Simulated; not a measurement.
BN (P6_3mc), relaxed and computed with several functionals (plane waves, PAW).

| functional | a (Å) | c (Å) | V (Å³/atom) | gap (eV) | B₀ by P(V) fit (GPa) |
|---|---|---|---|---|---|
| HSE06 | 2.540 | 12.495 | 5.82 | 6.59 | 404 |
| PBE | 2.560 | 12.595 | 5.96 | 5.19 | 371 |
| r²SCAN | 2.549 | 12.543 | 5.88 | 5.75 | 392 |

Built on a structure type that need not be the filed one of that space group: BN, P6_3mc (Pearson symbol hP12). Not the usual ambient phase: BN, P6_3mc (Pearson symbol hP12). All cells were relaxed under the symmetry of their starts (and spin orders); stability against distortions was not tested throughout.

Potentials: the later of the program's two PAW sets.

The program is a plane-wave DFT code.
